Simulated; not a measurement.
Data:

TiRh:
```yaml
crystal:
  lattice:
    - [2.96555, 0.00000, 0.00000]
    - [0.00000, 2.96555, 0.00000]
    - [0.00000, 0.00000, 3.40736]
  atoms:
    - { symbol: Rh, position: [0.00000, 0.00000, 0.00000] }
    - { symbol: Ti, position: [0.50000, 0.50000, 0.50000] }
```

This is the PBE-relaxed structure.

Question: All from plane-wave PAW PBE, unless another level is named. Estimate the formation energy from the elements (no fitted shifts).

Answer: -0.74 eV/atom.

Question: Give the density of states at the Fermi level.

Answer: 1.4 states/eV per atom (mean over ±0.08 eV).

Space group P4/mmm (L1₀ or tetragonal B2). The workflow started from an entry of the Crystallography Open Database (COD). Its standing as an ambient phase is unchecked. The PBE relaxation kept the symmetry of its start; whether a distortion lowers the energy is not shown. The run is not spin-polarised. The references are the lowest solids computed at this level, not always the standard phases. Scalar-relativistic: spin–orbit coupling is off unless named, which matters more the heavier the elements.

Potentials: the later of the program's two PAW sets.
